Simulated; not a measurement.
Monolayer In$_{2}$O$_{3}$ (polar In2Se3 (zinc-blende-like)-type, P3m1 in the vacuum cell, 5 atoms) under equal strain ε along x and y, atoms relaxed, r²SCAN+D4 (plane waves, PAW). Strained cells keep size and symmetry, so buckling is not allowed; words on stability below refer to the unstrained layer.

```json
[
 {"ε (%)": "-4", "tension xx (N/m)": "-9.91", "gap on the k-mesh (eV)": "0.67"},
 {"ε (%)": "-2", "tension xx (N/m)": "-4.69", "gap on the k-mesh (eV)": "0.73"},
 {"ε (%)": "0", "tension xx (N/m)": "0.00", "gap on the k-mesh (eV)": "0.69"},
 {"ε (%)": "2", "tension xx (N/m)": "4.15", "gap on the k-mesh (eV)": "0.53"},
 {"ε (%)": "4", "tension xx (N/m)": "?", "gap on the k-mesh (eV)": "?"}
]
```

Q: Fit the shown tensions and predict the withheld one.

A: A parabola gives σ = 0.00 + 221.0ε + (-669)ε² N/m, whose slope estimates C11 + C12. At ε = 0.04 that is 7.77 N/m. The run itself gave 7.76 N/m.

Q: Do the same for the gap, with a straight line.

A: E_g = 0.63 + (-2.30)ε eV gives 0.54 eV. The run gave 0.37 eV, so a line does not hold over the range.

The layer was typed in or built on a layer type; whether it exists free-standing was not checked. The cell was relaxed with r²SCAN+D4 under the symmetry of its start; whether a distortion lowers the energy is not shown. Spin–orbit coupling is left out wherever it is not named.

Potentials: the later of the program's two PAW sets.
